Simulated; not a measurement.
Values for one crystal, relaxed and computed with PBEsol in a plane-wave PAW code; other levels are named.

- Volume per atom = 15.32 Å³
- Electronic character = metallic (no gap)
- Young's modulus = 330 GPa
- Bulk modulus (Birch–Murnaghan fit) = 281 GPa
- Density of states at the Fermi level = 0.59 states/eV per atom (mean over ±0.08 eV)
- Gap with spin–orbit coupling = none (metallic)
- Hill bulk and shear moduli = 280 and 127 GPa

Task: Which of these materials gives this?
A. Zr, bcc (W type)
B. Mo, bcc (W type)
C. Ta, bcc (W type)
D. Cr, bcc (W type)

Result: B, Mo, bcc (W type)

Space group Im-3m (bcc (W type)). Symmetry was held in the PBEsol relaxation. No spin polarisation was allowed. As this level gives no gap, shear constants depend on the k-mesh and smearing (Fermi–Dirac, 0.1 eV here). Spin–orbit coupling is left out wherever it is not named.

Potentials: the earlier of the program's two PAW sets. The files were generated under PBE; for other functionals the program regenerates the frozen cores, and for LDA and PBEsol the local potential too.
